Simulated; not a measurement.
### Question
NiSb (NiAs type, P6_3/mmc) is relaxed with plane-wave PAW PBEsol. What lattice parameters of the conventional cell result?

### Answer
a = 3.914 Å, c = 5.074 Å.

### Question
Is it a metal or does it have a gap at this level?

### Answer
No gap at this level.

Symmetry was held in the PBEsol relaxation; of distortions, only those at the zone centre were tested. No spin polarisation was allowed. Scalar-relativistic: spin–orbit coupling is off unless named, which matters more the heavier the elements.

Potentials: the later of the program's two PAW sets.
